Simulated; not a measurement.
According to plane-wave PAW PBEsol, BaTiO$_{3}$ in the hexagonal phase (P6_3/mmc; Pearson symbol hP30) relaxes to a = 5.687 Å, c = 13.877 Å. Ba on 2b has 12 nearest neighbours from 2.85 Å (anticuboctahedral); Ti on 4f has 6 nearest neighbours from 1.94 Å (octahedral); Ti on 2a has 6 nearest neighbours from 1.98 Å (octahedral). Its formation energy from the elements is -3.17 eV/atom, with no fitted shifts.

The Kohn–Sham gap is 1.84 eV (direct). The valence maximum lies at Γ and the conduction minimum at Γ. HSE06 on the same cell gives 3.34 eV. Gap from PBEsol with spin–orbit coupling: 1.84 eV. The electron mass is 0.61, 0.61, 0.72 mₑ (principal values). The hole mass is 2.8, 6.0, 6.0 mₑ (principal values).

The bulk modulus is 154 GPa. The relaxed-ion elastic constants in GPa are C11 = 274, C12 = 94.2, C13 = 87.1, C33 = 313, C44 = 65.3. The elastic constants imply a Debye temperature near 523 K.

The workflow started from a Materials Project entry (that database holds measured and hypothetical structures alike); the Crystallography Open Database files this formula in space group No. 194, but the cells were not matched. It is not the phase usual at ambient conditions (space group No. 99). The cell was relaxed with PBEsol under the symmetry of its start; whether a distortion lowers the energy is not shown. No spin polarisation was allowed. The references are the lowest solids computed at this level, not always the standard phases (solids in place of the gases). Scalar-relativistic: spin–orbit coupling is off unless named, which matters more the heavier the elements.

Potentials: the later of the program's two PAW sets.
